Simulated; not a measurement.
## PbS with Sc replacing Pb: gradients before and after relaxing the atoms

Start: a supercell of PbS (rock salt type, Fm-3m) built from a COD entry (the entry's cell lengths or inner coordinates differ somewhat from later room-temperature determinations), with all atoms left at the host's positions.

```
CELL_PARAMETERS angstrom
0.00000 8.89725 8.89725
8.89725 0.00000 8.89725
8.89725 8.89725 0.00000
ATOMIC_POSITIONS crystal
Sc 0.00000 0.00000 0.00000
Pb 0.00000 0.00000 0.33333
Pb 0.00000 0.00000 0.66667
Pb 0.00000 0.33333 0.00000
Pb 0.00000 0.33333 0.33333
Pb 0.00000 0.33333 0.66667
Pb 0.00000 0.66667 0.00000
Pb 0.00000 0.66667 0.33333
Pb 0.00000 0.66667 0.66667
Pb 0.33333 0.00000 0.00000
Pb 0.33333 0.00000 0.33333
Pb 0.33333 0.00000 0.66667
Pb 0.33333 0.33333 0.00000
Pb 0.33333 0.33333 0.33333
Pb 0.33333 0.33333 0.66667
Pb 0.33333 0.66667 0.00000
Pb 0.33333 0.66667 0.33333
Pb 0.33333 0.66667 0.66667
Pb 0.66667 0.00000 0.00000
Pb 0.66667 0.00000 0.33333
Pb 0.66667 0.00000 0.66667
Pb 0.66667 0.33333 0.00000
Pb 0.66667 0.33333 0.33333
Pb 0.66667 0.33333 0.66667
Pb 0.66667 0.66667 0.00000
Pb 0.66667 0.66667 0.33333
Pb 0.66667 0.66667 0.66667
S 0.16667 0.16667 0.16667
S 0.16667 0.16667 0.50000
S 0.16667 0.16667 0.83333
S 0.16667 0.50000 0.16667
S 0.16667 0.50000 0.50000
S 0.16667 0.50000 0.83333
S 0.16667 0.83333 0.16667
S 0.16667 0.83333 0.50000
S 0.16667 0.83333 0.83333
S 0.50000 0.16667 0.16667
S 0.50000 0.16667 0.50000
S 0.50000 0.16667 0.83333
S 0.50000 0.50000 0.16667
S 0.50000 0.50000 0.50000
S 0.50000 0.50000 0.83333
S 0.50000 0.83333 0.16667
S 0.50000 0.83333 0.50000
S 0.50000 0.83333 0.83333
S 0.83333 0.16667 0.16667
S 0.83333 0.16667 0.50000
S 0.83333 0.16667 0.83333
S 0.83333 0.50000 0.16667
S 0.83333 0.50000 0.50000
S 0.83333 0.50000 0.83333
S 0.83333 0.83333 0.16667
S 0.83333 0.83333 0.50000
S 0.83333 0.83333 0.83333
```

Atom numbers follow the list; atoms alike are taken as one site, whose name carries the number of the first.

Computed with an electronic-structure code: DFT, PBE, plane waves and PAW, scalar-relativistic, 420 eV cutoff, Γ-centred 2×2×2 k-points, Fermi–Dirac smearing 0.01 eV, cell charge +1.

The largest force at the start is 1.4 eV/Å. Relaxing the ions at fixed cell moves them by 0.298 Å at most (atom 36, S) and 0.100 Å rms.

```csv
site,atom,moved (Å),first shell before,first shell after,V_zz before (10²¹ V/m²),η before
Sc,1,0.000,6 S at 2.97 Å,6 S at 2.67 Å,0.00,–
Pb2,2,0.020,6 S at 2.97 Å,6 S at 2.96–2.99 Å,-2.62,0.60
Pb5,5,0.008,6 S at 2.97 Å,6 S at 2.97 Å,-0.028,0.00
Pb15,15,0.020,6 S at 2.97 Å,6 S at 2.95–3.24 Å,7.20,0.00
S28,28,0.012,6 Pb at 2.97 Å,6 Pb at 2.96–2.97 Å,0.030,0.00
S30,30,0.298,"5 Pb at 2.97 Å, 1 Sc at 2.97 Å","1 Sc at 2.67 Å, 5 Pb at 2.97–3.24 Å",0.59,0.00
S32,32,0.019,6 Pb at 2.97 Å,6 Pb at 2.95–2.99 Å,-0.36,0.37
```

Question: What are V_zz and η after the relaxation?

Answer: 

| site | atom | V_zz after | η after | change of V_zz |
| --- | --- | --- | --- | --- |
| Sc | 1 | 0.00 | – | 0.00 |
| Pb2 | 2 | -3.31 | 0.65 | -0.69 |
| Pb5 | 5 | -0.15 | 0.00 | -0.13 |
| Pb15 | 15 | 15.48 | 0.00 | +8.28 |
| S28 | 28 | 0.099 | 0.00 | +0.07 |
| S30 | 30 | -2.22 | 0.00 | -2.81 |
| S32 | 32 | -0.44 | 0.60 | -0.08 |

The largest change of V_zz is on Pb15, from 7.20 to 15.48. In per cent, |V_zz| changes by +26 to +115 on Pb (all sites that start above 0.5, bar those whose gradient vanishes or changes sign or whose main axis turns by over 40°). On Pb2, S32 V_xx and V_yy change places (or their axes turn by over 50°), so the two values of η hide a larger change. V_zz changes sign on S30 (same axis). Other sites without a gradient aren't listed.

The defect repeats with the cell of 54 atoms, so it feels its images: sites between two images don't show the values beside a lone defect, and zeros or small values of η there can come from the images' arrangement. A uniform background compensates the cell's charge. Spin–orbit coupling is left out, which by the program's warning shifts gradients at and beside heavy atoms such as Pb by some per cent, and by up to a factor of two.
Before: With a gap of 0.5 eV on this mesh, small gradients can still move by 0.1 × 10²¹ V/m² or more as the k-mesh gets denser. The neighbours have not yet relaxed around the defect (largest force 1.4 eV/Å), so a real crystal will differ.
After: The relaxation keeps the site symmetry m-3m of the start, so the impurity can't leave its site; a start off the site could end lower. With a gap of 0.6 eV on this mesh, small gradients can still move by 0.1 × 10²¹ V/m² or more as the k-mesh gets denser.

Of two timed runs behind this (inputs of 54 atoms), the shorter needed 47 s of wall time and the longer 2.2 min, on 4 threads of Intel Xeon Platinum 8259CL (Skylake/Cascade Lake). Launch command: `dft run input.yaml --threads 4 --pin off --max-ram 8192MiB --backend cpu --events-out ev --progress --plain --runs-dir out`. The machines were shared with other jobs. The program was a development build.
